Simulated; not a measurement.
Input:

WSe₂:
Space group P6₃/mmc (No. 194); a = b = 3.3026 Å, c = 13.2273 Å, α = β = 90.00°, γ = 120.00°

| atom | site | symmetry | x | y | z |
|---|---|---|---|---|---|
| W | 2d | -6m2 | 0.6667 | 0.3333 | 0.2500 |
| Se | 4f | 3m. | 0.3333 | 0.6667 | 0.1242 |

This is the r²SCAN+D4-relaxed structure.

Task: All from DFT-r²SCAN+D4 with PAW potentials, unless another level is named. Give the static dielectric constant ε0 (ions relaxed, cell fixed).

Result: 14.5 (xx = yy), 6.16 (zz).

Task: Next, the Bader charges?

Result: W +1.18, Se -0.59 e.

Task: Give the electronic dielectric constant ε∞ (DFPT).

Result: 14.4 (xx = yy), 6.13 (zz).

Task: Next, the Born charges (a third of the trace)?

Result: W -0.91, Se +0.46 e.

Space group P6_3/mmc. The cell was relaxed with r²SCAN+D4 under the symmetry of its start; of distortions, only those at the zone centre were tested. No spin polarisation was allowed. Scalar-relativistic: spin–orbit coupling is off unless named, which matters more the heavier the elements.

Potentials: the later of the program's two PAW sets.
